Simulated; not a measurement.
**RaIn in the NaTl-type structure**

Method: PBEsol, scalar-relativistic; no spin polarisation; PAW, 600 eV, Γ-centred 6×6×6 mesh, 0.05 eV Gaussian smearing; PAW files: the program's generated set soft_2.

```
CELL_PARAMETERS angstrom
0.00000 4.22387 4.22387
4.22387 0.00000 4.22387
4.22387 4.22387 0.00000
ATOMIC_POSITIONS crystal
Ra 0.75000 0.75000 0.75000
Ra 0.50000 0.50000 0.50000
In 0.00000 0.00000 0.00000
In 0.25000 0.25000 0.25000
```

The cell came from substitution into a structure type; no database entry of this phase was matched, which doesn't show that none exists.

Cell and atoms are those of this level's equilibrium.

The cell has space group Fd-3m (read at 0.01 Å). In it the stress is 0.01, 0.01, 0.01, 0.00, 0.00, 0.00 GPa and the largest force component 0.000 eV/Å. Each change below starts from this cell, without further relaxation. Stress is in GPa, positive in compression, in the order xx, yy, zz, yz, xz, xy; energies are counted from the cell above and are free energies with the smearing's entropy, which match forces and stress in a metal.

Task: What happens when atom 2 (Ra) is moved by 0.08 Å along x?

Result: The energy changes by 9.9 meV per cell, and the force on it along the shift is -0.246 eV/Å (−F/u = 3.07 eV/Å²). Stress: 0.01, 0.05, 0.05, 0.42, 0.00, 0.00.
| atom | Fx (eV/Å) | Fy | Fz |
| --- | --- | --- | --- |
| Ra1 | 0.146 | 0.000 | 0.000 |
| Ra2 | -0.246 | 0.000 | 0.000 |
| In3 | 0.002 | 0.000 | 0.000 |
| In4 | 0.098 | 0.000 | 0.000 |
In a harmonic crystal the energy would rise by −½F·u = ½ × 3.07 × 0.08² eV = 9.8 meV, which matches.

Task: What stress follows from an engineering strain of 2 % in yy, atoms carried along?

Result: -0.52, -0.25, -0.52, 0.00, 0.00, 0.00 GPa; the energy changes by 2.3 meV per cell.
The stress across the strain changes more than along it (C12 over C11 with clamped atoms), which a stable cubic crystal can't show: the cell is unstable or the mesh too coarse.
The change of the stress over the strain gives a clamped-atom stiffness of about 12.8 GPa for this component, a secant value that lies under the elastic constant in tension and over it in compression, by several per cent for each per cent of strain.
In a harmonic crystal the energy would rise by V(½Cε² − σ₀ε), with σ₀ the stress of the unstrained cell, = 2.3 meV, which matches.

No spin–orbit coupling, a notable omission for heavy elements.

Cost: 3 timed runs behind this (PBEsol single point; inputs of 4 atoms) took 7.7 to 24 s of wall time each, on 4 threads (processor not recorded). The program was a development build.
